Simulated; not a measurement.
A run. Input:

Input:
```yaml
crystal:
  lattice:
    - [0.0, 3.8799487833, 3.8799487833]
    - [3.8799487833, 0.0, 3.8799487833]
    - [3.8799487833, 3.8799487833, 0.0]
  atoms:
    - { symbol: Cs, position: [0.0, 0.0, 0.0] }
kpoints:
  mp_grid: { grid: [7, 7, 7] }
  band_path:
    path:
      - [[0.0, 0.0, 0.0], [0.5, 0.0, 0.5], [0.625, 0.25, 0.625]]  # Γ-X-U
      - [[0.375, 0.375, 0.75], [0.0, 0.0, 0.0], [0.5, 0.5, 0.5], [0.5, 0.25, 0.75], [0.5, 0.0, 0.5]]  # K-Γ-L-W-X
    npoints: 12
basis: { xc_grid: 2 }
hamiltonian:
  xc: pbe
  pseudopotentials: { kind: paw }
magnetization: { noncollinear: true, spin_orbit: true }
scf:
  n_extra_bands: 13
  convergence: { dr2_threshold: 0.0000000001 }
  occupations: { method: gaussian, width: 0.05 }
output: { eigenvalues: true }
```

Output (shortened):

```
Pseudopotential: Cs, paw_fr, valence charge 9
Functional definition: PBE
non-collinear run that drives no moment, with spin-orbit …
Crystal: 1 atoms, lattice volume = 116.818 Å³
Basis set: ecut = 420 eV, 2277 PW (Γ), exchange–correlation on 80×80×80 points (8 copies of the dense FFT grid, shifted against one another)
Bands: 22, of which v1, the nominal top of the filled ones, is band 9 counted from 1 (8 counted from 0)
Symmetry: 48 space group operations + 48 with time reversal
k-points: 20 of 343
Projection manifold: j_resolved (fully-relativistic pseudo-atomic orbitals)
SCF iter   1: F=—  HF=-5675.031450 eV  |F-HF|=—  |Δ(HF+E_count)|=         —  Δρ=2.18e-3  dr2=2.00e-2  dr2_m=0.00e0 (ungated)  ethr=3.10e-3  |M|=0.00e0 ∫|m|=0.00e0 μB  |m|>n=0.0e0 m-floor=0.0e0 τ_xc=0.0e0  β_m=0.30  ⟨swp⟩=6.9  Hψ=1335  notcnv=0  defer=6
preconditioner: auto → none
SCF iter   2: F=—  HF=-5675.027394 eV  |F-HF|=—  |Δ(HF+E_count)|=   4.06e-3  Δρ=1.18e-3  dr2=6.73e-3  dr2_m=0.00e0 (ungated)  ethr=2.22e-4  |M|=0.00e0 ∫|m|=0.00e0 μB  |m|>n=0.0e0 m-floor=0.0e0 τ_xc=0.0e0  β_m=0.50  ⟨swp⟩=1.8  Hψ=342  notcnv=0  defer=108
SCF iter   3: F=—  HF=-5675.026685 eV  |F-HF|=—  |Δ(HF+E_count)|=   7.09e-4  Δρ=4.06e-4  dr2=2.59e-4  dr2_m=0.00e0 (ungated)  ethr=7.47e-5  |M|=0.00e0 ∫|m|=0.00e0 μB  |m|>n=0.0e0 m-floor=0.0e0 τ_xc=0.0e0  β_m=0.75  ⟨swp⟩=2.0  Hψ=298  notcnv=0  defer=108
SCF iter   4: F=—  HF=-5675.026805 eV  |F-HF|=—  |Δ(HF+E_count)|=   1.19e-4  Δρ=1.14e-4  dr2=1.97e-5  dr2_m=0.00e0 (ungated)  ethr=2.87e-6  |M|=0.00e0 ∫|m|=0.00e0 μB  |m|>n=0.0e0 m-floor=0.0e0 τ_xc=0.0e0  β_m=0.69  ⟨swp⟩=2.0  Hψ=253  notcnv=0  defer=108
SCF iter   5: F=—  HF=-5675.026795 eV  |F-HF|=—  |Δ(HF+E_count)|=   1.00e-5  Δρ=1.80e-5  dr2=3.99e-7  dr2_m=0.00e0 (ungated)  ethr=2.19e-7  |M|=0.00e0 ∫|m|=0.00e0 μB  |m|>n=0.0e0 m-floor=0.0e0 τ_xc=0.0e0  β_m=0.85  ⟨swp⟩=2.0  Hψ=239  notcnv=0  defer=108
SCF iter   6: F=—  HF=-5675.026783 eV  |F-HF|=—  |Δ(HF+E_count)|=   1.15e-5  Δρ=1.27e-6  dr2=2.07e-9  dr2_m=0.00e0 (ungated)  ethr=4.44e-9  |M|=0.00e0 ∫|m|=0.00e0 μB  |m|>n=0.0e0 m-floor=0.0e0 τ_xc=0.0e0  β_m=0.85  ⟨swp⟩=2.0  Hψ=245  notcnv=0  defer=108
SCF iter   7: F=-5675.026783 eV  HF=-5675.026783 eV  |F-HF|=3.55e-11  |Δ(HF+E_count)|=   1.10e-9  Δρ=2.43e-7  dr2=3.12e-11  dr2_m=0.00e0 (ungated)  ethr=1.11e-12  |M|=0.00e0 ∫|m|=0.00e0 μB  |m|>n=0.0e0 m-floor=0.0e0 τ_xc=0.0e0  ⟨swp⟩=8.7  Hψ=989  notcnv=0
SCF 1 converged in 7 iterations: F = -5675.026783 eV  dr2 = 3.12e-11
NSCF: frozen V_eff on 74 k-points
SCF converged after 7 iterations
Magnetization: |M| = 0.0000 μB,  M = (+0.0000, +0.0000, +0.0000) μB
Absolute magnetization: 0.0000 μB (∫|m|)
  site 0: m = (+0.0000, +0.0000, +0.0000) μB, |m| = 0.0000 μB  (R = 2.26 Å)
Free energy (F): -5675.026783 eV
Harris-Foulkes:  -5675.026783 eV  (|F-HF|=3.55e-11)
Internal energy: -5675.025787 eV  (E = F + TS)
E sigma→0 (E₀):  -5675.026285 eV
Entropy (-TS):   -0.000995 eV (-0.995 meV/atom)
Fermi energy:    2.256883 eV
--- Per-component energies (eV) ---
  E_band       = -93.025212
  E_kinetic    = 140.873001
  E_local      = -396.977016  (includes V_loc(G=0)·N_el)
  E_nonlocal   = 30.141118
  E_hartree    = 139.239226
  E_xc         = -172.822308
  E_vxc        = -124.461998  (∫ρ·V_xc dr)
  E_paw        = -5070.910087  (= ΣΔE_a)
  E_vpaw       = -21.078752  (= ΣTr[D̂ρ^β])
  E_aug_tail   = -0.000001  (compensation charges beyond the density's cutoff)
  E_ewald      = -344.569720
  E_smearing   = -0.000995  (= −TS)
  E_closure    = 0.000000  (closes the sum)
  Σ components = -5675.026783   (vs F -5675.026783, Δ=0.00e0)
  [band-id]    e_kinetic+e_local+e_nonlocal+2·e_hartree+e_vxc+e_vpaw+e_augmentation_tail = -93.025196   (vs E_band -93.025212, Δ=1.63e-5)
--- Band table (eV; the first three rows and the last of 20) ---
  k-point 0: bands = ["-21.6708", "-21.6708", "-9.5861", "-9.5861", "-7.9414", "-7.9414", "-7.9414", "-7.9414", "0.4985", "0.4985", "4.5857", "4.5857", "4.5857", "4.5857", "4.6293", "4.6293", "5.6732", "5.6732", "5.6732", "5.6732", "6.8598", "6.8598"]
  k-point 1: bands = ["-21.6697", "-21.6697", "-9.5939", "-9.5939", "-7.9619", "-7.9619", "-7.9452", "-7.9452", "0.7058", "0.7058", "4.2345", "4.2345", "4.6610", "4.6610", "4.7021", "4.7021", "5.5142", "5.5142", "5.5334", "5.5334", "7.2173", "7.2173"]
  k-point 2: bands = ["-21.6673", "-21.6673", "-9.6114", "-9.6114", "-8.0063", "-8.0063", "-7.9537", "-7.9537", "1.2672", "1.2672", "3.6217", "3.6217", "4.6173", "4.6173", "4.6692", "4.6692", "5.6591", "5.6591", "5.7009", "5.7009", "6.6403", "6.6403"]
  k-point 19: bands = ["-21.6634", "-21.6634", "-9.6385", "-9.6385", "-8.0397", "-8.0397", "-8.0056", "-8.0056", "2.8943", "2.8943", "3.1615", "3.1615", "3.4088", "3.4088", "4.4983", "4.4983", "5.9210", "5.9210", "6.2782", "6.2782", "7.0363", "7.0363"]
```

Cost: about 18 core-seconds (a rough figure) on shared cores.

Space group Fm-3m (fcc (Cu type)). The cell is a constructed one: a structure type filled with these elements; the Crystallography Open Database files this formula in space group No. 225, but the cells were not matched. It is not the phase usual at ambient conditions (space group No. 229). The PBE relaxation kept the symmetry of its start; whether a distortion lowers the energy is not shown.

Potentials: the later of the program's two PAW sets.

The program is a plane-wave DFT code.
